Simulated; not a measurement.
Te2As and its competing phases

These are results of DFT PBE, scalar-relativistic, plane waves, PAW, not measurements. All cells share a 420 eV cutoff and Γ-centred k meshes spaced at most about 0.3 Å⁻¹ (about 0.25 or finer for metals, 2π included). No spin polarisation.

Formation energies are uncorrected and refer to the elements' standard structures at the same level.

All energies are static (0 K, no zero-point motion). No dispersion correction is applied, so the spacing and binding between layers, chains or molecules are poorly described (Te2As P6_3/mmc, Te3As2 C2/m). These runs have no spin–orbit coupling, which can matter for Te. The reference forms of As and Te are held partly by dispersion forces, which this level lacks.

The competitors are the elements and 3 reference phases of this chemical system (from databases or known types: Te3As2, TeAs, TeAs2), relaxed at the same level; other known phases may be missing.

The candidate was reached from: random cell.

```yaml
crystal:
  lattice:
    - [3.69620, 0.00000, 0.00000]
    - [-1.84810, 3.20100, 0.00000]
    - [0.00000, 0.00000, 15.07167]
  atoms:
    - { symbol: Te, position: [0.33333, 0.66667, 0.38049] }
    - { symbol: Te, position: [0.33333, 0.66667, 0.11951] }
    - { symbol: Te, position: [0.66667, 0.33333, 0.61951] }
    - { symbol: Te, position: [0.66667, 0.33333, 0.88049] }
    - { symbol: As, position: [0.66667, 0.33333, 0.25000] }
    - { symbol: As, position: [0.33333, 0.66667, 0.75000] }
```

The lowest competing mixture at this composition:

| phase | space group | source | share of atoms | ΔE_f (eV/atom) |
| --- | --- | --- | --- | --- |
| Te | - | element | 0.1667 | 0.000 |
| Te3As2 | C2/m (No. 12) | COD | 0.8333 | -0.016 |

**Question.** What are the hull's energy here, the candidate's formation energy and its margin?

**Answer.** The hull lies at -0.013 eV/atom, the weighted sum of the last column. The candidate has 0.193 eV/atom, which is 0.21 eV/atom above it. The candidate matches no cell in the subsets of the Crystallography Open Database and the Materials Project at hand. The margin is far too high for a likely synthesis. 
